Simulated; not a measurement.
rocksalt-structured CmAs

Computed with an electronic-structure code (plane waves, PAW, 420 eV cutoff): PBE+U (U_eff = 4 eV on Cm 5f), scalar-relativistic, collinear spin, 8×8×8 k-mesh, Gaussian smearing of 0.05 eV. The datasets are the program's generated set soft_2.

```
CELL_PARAMETERS angstrom
0.00000 2.98398 2.98398
2.98398 0.00000 2.98398
2.98398 2.98398 0.00000
ATOMIC_POSITIONS crystal
Cm 0.50000 0.50000 0.50000
As 0.00000 0.00000 0.00000
```

The start was a prototype's sites filled with these elements; the Crystallography Open Database holds the compound in this structure.

Magnetic state: ferromagnetic, site spin moments Cm 6.84; As -0.13 μB.

The run above is the reference. The same cell was run again with other input settings; several of them aren't fit for production, so the rows show the settings' effect and aren't properties of the material.

```tsv
keys changed	outcome	ΔE (meV/atom)	P (GPa)	gap on the mesh (eV)	cell moment (μB)	largest force component (eV/Å)	SCF iterations	rough core-seconds	new warnings
none (reference)	converged	0.0	0.0	metal	6.99	0.000	–	–	–
scf.mixing.algorithm: "anderson"; scf.mixing.beta: 0.3; scf.mixing.ndim: 4; hamiltonian.xc: "pbe" → "lda"	converged	–	-5.7	metal	6.98	0.000	15	11	–
hamiltonian.pseudopotentials: {"kind": "nc", "accuracy": "standard"}; hamiltonian.xc: "pbe" → "rpbe"; scf.occupations.width: 0.05 → null; scf.occupations.method: "gaussian" → "tetrahedron"	converged	–	-14.2	metal	7.00	0.000	15	8	band table not solved further; cutoff below recommended; tetrahedron derivatives may miss energy slope
accuracy: "high"	converged	0.0	0.0	metal	6.99	0.000	12	8	–
scf.algorithm: "density_mixing"; scf.initial_density.chi_scale: 0.1; scf.occupations.width: 0.05 → 0.1	converged	0.0	0.0	metal	6.99	0.000	10	9	–
```

These changes also left energy (to 0.1 meV/atom), pressure, gap, moment and forces as in the reference: scf.occupations.width: 0.05 → 0.2; scf.occupations.method: "gaussian" → "methfessel_paxton"; scf.n_extra_bands: 8 | scf.mixing.preconditioner: "resta" | scf.mixing.preconditioner: "ldos".

ΔE is the energy with the smearing extrapolated to zero. It is left out where the change alters the Hamiltonian or the spin treatment. The varied runs start from atomic densities (corrected by the program's trained start where that serves), with the default search for lower states unless a row changes it, while the reference went on from a saved state, so a magnet may end in another state whatever the setting.

What happens with these changes: basis.ecutwfc: 420 → "550 eV"; basis.xc_grid: 2?

outcome converged, ΔE (meV/atom) -2.6, P (GPa) 0.0, gap on the mesh (eV) metal, cell moment (μB) 6.99, largest force component (eV/Å) 0.000, SCF iterations 10, rough core-seconds 11.

Other pseudopotential files need their own cutoff; where it is too low, pressure and moments show the cutoff and not the files.

Of the reference: Spin–orbit coupling, which matters for such heavy elements, is left out. The run wasn't fully tested for a lower electronic state. Site moments are of spin, integrated over atomic spheres.
